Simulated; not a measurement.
Values for one crystal, relaxed and computed with DFT-PBE with PAW potentials; other levels are named.

- Volume per atom: 21.64 Å³
- Band gap: 2.10 eV (direct)
- Formation energy from the elements (no fitted shifts): -2.51 eV/atom
- Valence-band maximum: at X
- Conduction-band minimum: at X (3 equivalent valleys)

Task: Which of these materials gives this?
A. BaO, rock salt
B. Li2O, anti-fluorite
C. SnO2, CdI2 type
D. GaN, rock salt

Result: A, BaO, rock salt

Space group Fm-3m (rock salt). The PBE relaxation kept the symmetry of its start. The references are the lowest solids computed at this level, not always the standard phases (solids in place of the gases). Scalar-relativistic: spin–orbit coupling is off unless named, which matters more the heavier the elements.

Potentials: the later of the program's two PAW sets.
